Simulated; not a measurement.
B4C in space group R-3m (No. 166; B on 18h, B on 18h, C on 6c, C on 3b) under volume change, the unnamed program at the PBEsol level (PAW), shape and atoms relaxed at each volume.

```tsv
V (Å³/atom)	E − E(relaxed) (meV/atom)	P (GPa)	gap on the k-mesh (eV)
6.663	49.8	25.99	1.42
6.883	___	___	___
7.103	5.0	7.51	1.46
7.322	0.0	0.00	1.47
7.542	4.6	-6.53	1.49
7.762	17.5	-12.22	1.51
7.981	___	___	___
```

Task: Complete the blanks.

Result: 
- 7.981, E − E(relaxed) (meV/atom): 37.7
- 7.981, P (GPa): -17.16
- 7.981, gap on the k-mesh (eV): 1.52
- 6.883, E − E(relaxed) (meV/atom): 21.1
- 6.883, P (GPa): 16.11
- 6.883, gap on the k-mesh (eV): 1.44

Task: What does a third-order Birch–Murnaghan fit give for V₀, B₀ and B′?

Result: V₀ = 7.32 Å³/atom, B₀ = 233 GPa, B′ = 3.6.

Task: How does the gap respond to pressure near equilibrium?

Result: dE_g/d ln V ≈ 0.6 eV, so dE_g/dP = −(dE_g/d ln V)/B₀ ≈ -2.4 meV/GPa (for the gap sampled on this mesh).

The first step of the workflow began from a Materials Project structure, measured or hypothetical; the Crystallography Open Database copy checked does not list it. It is an idealised model of boron carbide, with pure boron icosahedra and C–C–C chains; the real material has mainly C–B–C chains and carbon within the icosahedra. The PBEsol relaxation kept the symmetry of its start; phonons on a q-mesh show no instability.

Potentials: the later of the program's two PAW sets.
